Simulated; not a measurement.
ScGa: input and output

The input, for the program (plane waves, PAW):

```yaml
crystal:
  lattice:
    - [4.198003, -0.00444, 0.010397]
    - [2.094565, -5.280978, -4.10105]
    - [-2.114703, 5.197587, -4.002204]
  atoms:
    - { symbol: Sc, position: [0.135238, 0.70848, 0.007697] }
    - { symbol: Sc, position: [0.169001, 0.226254, 0.480578] }
    - { symbol: Sc, position: [0.864087, 0.759922, 0.496712] }
    - { symbol: Sc, position: [0.851705, 0.253202, 0.999046] }
    - { symbol: Ga, position: [0.347885, 0.475059, 0.271355] }
    - { symbol: Ga, position: [0.441389, 0.930568, 0.779927] }
    - { symbol: Ga, position: [0.606165, 0.030775, 0.207732] }
    - { symbol: Ga, position: [0.598148, 0.538833, 0.709033] }
kpoints:
  mp_grid: { grid: [5, 3, 3], shift: [0.0, 0.0, 0.0] }
magnetization:
  spin_polarized: false
scf:
  occupations: { method: gaussian, width: 0.0765 }
  lower_state_search: "off"
  max_iter: 200
hamiltonian:
  pseudopotentials: { kind: paw }
  xc: pbe
basis:
  ecutwfc: 420
  fft_grid_basis: typed
output:
  forces: true
  stress: true
  eigenvalues: true
  bader: true
  populations: true
  elf: true
  write_potential: true
  volumetric_format: npy
  dos:
    e_range: [-12, 8]
    de: 0.05
    projected: { site_lists: { Ga: [Ga], Sc: [Sc] } }
checkpoint:
  read: saved_state
```

The saved state is an earlier solution for the same cell, perhaps on another mesh. 

Parts of the output:

```
Pseudopotentials: kind: paw
Pseudopotential: Sc, paw, valence charge 11, recommended cutoff 420 eV (normal), Sc.paw
Pseudopotential: Ga, paw, valence charge 13, recommended cutoff 420 eV (normal), Ga.paw
Functional definition: PBE
  exchange = pbe_x(kappa = kappa, mu = beta*pi^2/3)
  correlation = pbe_c(beta = beta)
Crystal: 8 atoms, lattice volume = 178.131 Å³
Basis set: ecut = 420 eV, 3479 PW (Γ), exchange–correlation on 60×96×96 points (8 copies of the dense FFT grid, shifted against one another)
Bands: 58, of which v1, the nominal top of the filled ones, is band 48 counted from 1 (47 counted from 0)
Symmetry: 1 space group operations
Space group: P1 (ITA 1), of the structure as read, at distance tolerance 5.6e-5 Å
k-points: 23 of 45 (time reversal used)
Initial density: read from a saved state, or passed on in memory by an earlier SCF of this step, an earlier step, the calling program or the single point that the run made first
Functional: x = pbe(κ = 0.804, μ = 0.2195), c = pbe(β = 0.0667)
SCF iter   1: F=—  Δρ=5.27e-4  dr2=5.76e-4
SCF iter   2: F=—  Δρ=3.13e-4  dr2=2.21e-4
SCF iter   3: F=—  Δρ=8.21e-5  dr2=1.25e-5
SCF iter   4: F=—  Δρ=3.86e-5  dr2=2.50e-6
SCF iter   5: F=—  Δρ=1.19e-5  dr2=3.05e-7
SCF iter   6: F=-23679.1991 eV  Δρ=3.01e-6  dr2=2.31e-8
Free energy (F): -23679.1991 eV
Harris-Foulkes:  -23679.1991 eV  (|F-HF|=3.22e-9)
Internal energy: -23679.1716 eV  (E = F + TS)
E sigma→0 (E₀):  -23679.1854 eV
Entropy (-TS):   -0.0274 eV (-3.431 meV/atom)
Fermi energy:    8.8555 eV
--- Per-component energies (eV) ---
  E_band       = -860.0739
  E_kinetic    = 1499.6716
  E_local      = -11320.7753  (includes V_loc(G=0)·N_el)
  E_nonlocal   = 2015.3589
  E_hartree    = 4889.9504
  E_xc         = -694.6076
  E_vxc        = -749.3293  (∫ρ·V_xc dr)
  E_paw        = -11762.8098  (= ΣΔE_a)
  E_vpaw       = -2084.8981  (= ΣTr[D̂ρ^β])
  E_aug_tail   = -0.0004  (compensation charges beyond the density's cutoff)
  E_ewald      = -8305.9594
  E_smearing   = -0.0274  (= −TS)
--- Forces (eV/Å), atoms counted from 1 ---
  atom   1  Sc     0.4638    -1.2520    -0.3963
  atom   2  Sc    -0.4717     0.6412    -0.6247
  atom   3  Sc    -0.0251    -0.1070     0.3069
  atom   4  Sc     0.0513    -0.3467     0.5833
  atom   5  Ga     0.4761     1.5529     0.0253
  atom   6  Ga    -0.2486    -0.1493    -0.8097
  atom   7  Ga    -0.0420    -0.4144     0.1832
  atom   8  Ga    -0.2039     0.0753     0.7322
--- Stress (GPa, compression-positive) ---
       -4.6567      -0.5468       0.0215
       -0.5468      -3.2316      -1.1873
        0.0215      -1.1873      -5.7339
  P = ⅓ Tr σ = -4.5407 GPa (-45.407 kbar)
--- Löwdin populations: 8 sites ---
  site symbol       q [e]
     0     Sc     10.1337
     1     Sc     10.1106
     2     Sc     10.1247
     3     Sc     10.1015
     4     Ga     13.8485
     5     Ga     13.7959
     6     Ga     13.8463
     7     Ga     13.8077
  spilling = 0.0024 (of n_electrons = 96.0000)
--- Bader charges: 8 sites ---
  site symbol  charge [e]  shift [e]
     0     Sc      1.3725     0.0001
     1     Sc      1.3642     0.0001
     2     Sc      1.3762     0.0001
     3     Sc      1.3727     0.0001
     4     Ga     -1.4373     0.0001
     5     Ga     -1.3012     0.0001
     6     Ga     -1.4195     0.0001
     7     Ga     -1.3277     0.0001
```

Origin: a strained cell with displaced atoms, so it need not be a known compound. Caveats: the k mesh is coarse if the cell is a metal; atoms or cell far from equilibrium.

Run time: the run behind this (8 atoms in its input) took 54 s on 2 threads (processor not recorded). The program was a development build.
